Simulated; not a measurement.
Values for one crystal, relaxed and computed with DFT-PBE with PAW potentials; other levels are named.

| Item | Result |
|---|---|
| Volume per atom | 25.07 Å³ |
| Electronic character | metallic (no gap) |
| Density of states at the Fermi level | 0.36 states/eV per atom (mean over ±0.08 eV) |
| Formation energy from the elements (no fitted shifts) | -0.070 eV/atom |

**Question.** Which compound is it?
(A) CdTe, rock salt
(B) TePt, Pmma (Pt on 2e, Te on 2f)
(C) BeTe, rock salt
(D) Si5Te8, P-3m1 (Pearson symbol hP13)

**Answer.** B, TePt, Pmma (Pt on 2e, Te on 2f)

The start of the workflow was typed in or built on a structure type; neither database checked (COD, Materials Project) lists it. COD files the formula under space group No. 166, 194. Whether it is the stable phase at ambient conditions was not checked. The PBE relaxation kept the symmetry of its start; its stability against distortions is not shown here. The run is not spin-polarised. The volume moved by 28 % from the start of the relaxation. The references are the lowest solids computed at this level, not always the standard phases. Spin–orbit coupling is left out wherever it is not named.

Potentials: the earlier of the program's two PAW sets.
